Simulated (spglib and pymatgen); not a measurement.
Space group P6₃mc (No. 186); a = b = 3.994 Å, c = 6.586 Å, α = β = 90.00°, γ = 120.00°

| atom | site | symmetry | x | y | z |
|---|---|---|---|---|---|
| Ga | 2b | 3m. | 0.3333 | 0.6667 | 0.0000 |
| As | 2b | 3m. | 0.3333 | 0.6667 | 0.3740 |

**Question.** Compute the powder pattern for Cu Kα radiation (λ = 1.54184 Å).

**Answer.** Simulated powder pattern, Cu Kα, λ = 1.54184 Å (kinematic, ideal powder, no thermal factors, no anomalous dispersion; the 30 strongest lines at most, above 1 %, up to 2θ = 90°):

```json
[
 {"2θ (°)": "25.76", "d (Å)": "3.459", "I/Imax (%)": "100", "hkl": "(1 0 -1 0)"},
 {"2θ (°)": "27.08", "d (Å)": "3.293", "I/Imax (%)": "58", "hkl": "(0002)"},
 {"2θ (°)": "29.16", "d (Å)": "3.062", "I/Imax (%)": "65", "hkl": "(1 0 -1 1)"},
 {"2θ (°)": "37.72", "d (Å)": "2.385", "I/Imax (%)": "36", "hkl": "(1 0 -1 2)"},
 {"2θ (°)": "45.42", "d (Å)": "1.997", "I/Imax (%)": "85", "hkl": "(1 1 -2 0)"},
 {"2θ (°)": "49.16", "d (Å)": "1.853", "I/Imax (%)": "87", "hkl": "(1 0 -1 3)"},
 {"2θ (°)": "52.95", "d (Å)": "1.729", "I/Imax (%)": "13", "hkl": "(2 0 -2 0)"},
 {"2θ (°)": "53.68", "d (Å)": "1.707", "I/Imax (%)": "51", "hkl": "(1 1 -2 2)"},
 {"2θ (°)": "54.89", "d (Å)": "1.673", "I/Imax (%)": "11", "hkl": "(2 0 -2 1)"},
 {"2θ (°)": "60.47", "d (Å)": "1.531", "I/Imax (%)": "8.8", "hkl": "(2 0 -2 2)"},
 {"2θ (°)": "69.15", "d (Å)": "1.358", "I/Imax (%)": "30", "hkl": "(2 0 -2 3)"},
 {"2θ (°)": "72.28", "d (Å)": "1.307", "I/Imax (%)": "10", "hkl": "(2 1 -3 0)"},
 {"2θ (°)": "73.92", "d (Å)": "1.282", "I/Imax (%)": "8.7", "hkl": "(2 1 -3 1)"},
 {"2θ (°)": "77.55", "d (Å)": "1.231", "I/Imax (%)": "21", "hkl": "(1 0 -1 5)"},
 {"2θ (°)": "78.77", "d (Å)": "1.215", "I/Imax (%)": "8.0", "hkl": "(2 1 -3 2)"},
 {"2θ (°)": "83.93", "d (Å)": "1.153", "I/Imax (%)": "14", "hkl": "(3 0 -3 0)"},
 {"2θ (°)": "86.69", "d (Å)": "1.123", "I/Imax (%)": "33", "hkl": "(2 1 -3 3)"},
 {"2θ (°)": "89.23", "d (Å)": "1.098", "I/Imax (%)": "2.1", "hkl": "(0006)"}
]
```

Coordinates from mp-8883 of the Materials Project (computed, not measured). (spglib and pymatgen; tolerance 0.01 Å.)
